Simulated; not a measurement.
Polymorphs of Ga₃Mo, each relaxed with PBEsol (plane waves, PAW):

A: Cu3Au type (Pm-3m)
a = 3.9103 Å, b = 3.9103 Å, c = 3.9103 Å, α = 90.00°, β = 90.00°, γ = 90.00°

| atom | site | symmetry | x | y | z |
|---|---|---|---|---|---|
| Ga | 3c | 4/mm.m | 0.0000 | 0.5000 | 0.5000 |
| Mo | 1a | m-3m | 0.0000 | 0.0000 | 0.0000 |

B: I4/mmm
a = b = 3.7442 Å, c = 8.4418 Å, α = β = γ = 90.00°

| atom | site | symmetry | x | y | z |
|---|---|---|---|---|---|
| Ga | 2b | 4/mmm | 0.0000 | 0.0000 | 0.5000 |
| Ga | 4d | -4m2 | 0.0000 | 0.5000 | 0.2500 |
| Mo | 2a | 4/mmm | 0.0000 | 0.0000 | 0.0000 |

Question: Put the candidates in order of energy per atom at 0 K, lowest first, for PBEsol.

Answer: B (+0 meV/atom), A (+217 meV/atom)

Constructed cells (a structure type filled with these elements, in neither database checked): A; B. Unstable at this level: A. All cells were relaxed under the symmetry of their starts (and spin orders); stability against distortions was not tested throughout. Rows with no word on spin ran without spin polarisation. Spin–orbit coupling is left out wherever it is not named.

Energies hold the estimated change up to a 700 eV cutoff; steps of a few meV lie near the error of the meshes.

Potentials: the earlier of the program's two PAW sets. The files were generated under PBE; for other functionals the program regenerates the frozen cores, and for LDA and PBEsol the local potential too.
